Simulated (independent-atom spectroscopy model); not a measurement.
# X-ray reflectivity of MoSe₂ / SrTiO₃

Simulated: specular X-ray reflectivity by Parratt recursion with Névot-Croce roughness and Henke factors; no beam divergence or background; θ is the grazing angle of incidence, not 2θ. Photon energy 10000 eV; layers from the top.

```
 layer  density (g/cm³)  thickness (nm)  roughness of its top (nm)
 MoSe₂             6.06            2.01                       0.65
SrTiO₃             5.12       substrate                       0.67
```

(θ (°), log₁₀ R): (0.100, -0.01), (0.150, -0.02), (0.200, -0.04), (0.250, -0.16), (0.300, -1.05), (0.350, -1.49), (0.400, -1.81), (0.450, -2.07), (0.500, -2.30), (0.550, -2.51), (0.600, -2.70), (0.650, -2.87), (0.700, -3.04), (0.750, -3.20), (0.800, -3.36), (0.850, -3.52), (0.900, -3.67), (0.950, -3.82), (1.000, -3.97), (1.050, -4.12), (1.100, -4.27), (1.150, -4.43), (1.200, -4.58), (1.250, -4.73), (1.300, -4.89), (1.350, -5.04), (1.400, -5.20), (1.450, -5.36), (1.500, -5.51), (1.550, -5.67), (1.600, -5.83), (1.650, -5.98), (1.700, -6.13), (1.750, -6.29), (1.800, -6.44), (1.850, -6.59), (1.900, -6.74), (1.950, -6.89), (2.000, -7.04), (2.050, -7.19), (2.100, -7.34), (2.150, -7.49), (2.200, -7.64), (2.250, -7.80), (2.300, -7.96), (2.350, -8.12), (2.400, -8.28), (2.450, -8.45), (2.500, -8.62), (2.550, -8.80), (2.600, -8.98)

The reflectivity stays below one half from 0.3° on. Away from its ends the grid shows no minima deeper than 0.02 in log₁₀ R, and log₁₀ R is -9.0 at 2.6°.
